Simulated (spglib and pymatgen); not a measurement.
## Li3ClO: one structure

Space group Pm-3m (No. 221); a = b = c = 3.908 Å, α = β = γ = 90.00°

| atom | site | symmetry | x | y | z |
|---|---|---|---|---|---|
| Li | 3c | 4/mm.m | 0.0000 | 0.5000 | 0.5000 |
| Cl | 1a | m-3m | 0.0000 | 0.0000 | 0.0000 |
| O | 1b | m-3m | 0.5000 | 0.5000 | 0.5000 |

### Question
Which reflections appear in the electron diffraction pattern down [001]?

### Answer
one of each Friedel pair, out to 0.81 1/Å (kinematic intensities, thin crystal, no double diffraction; above 0.5 % of the strongest):

```tsv
hkl	g (1/Å)	d (Å)	I (%)
100	0.256	3.908	2.2
010	0.256	3.908	2.2
110	0.362	2.764	57
1 -1 0	0.362	2.764	57
200	0.512	1.954	100
020	0.512	1.954	100
210	0.572	1.748	1.3
2 -1 0	0.572	1.748	1.3
120	0.572	1.748	1.3
1 -2 0	0.572	1.748	1.3
220	0.724	1.382	41
2 -2 0	0.724	1.382	41
310	0.809	1.236	12
3 -1 0	0.809	1.236	12
130	0.809	1.236	12
1 -3 0	0.809	1.236	12
```

Coordinates from mp-985585 of the Materials Project (computed, not measured). By spglib and pymatgen, symprec 0.01 Å.
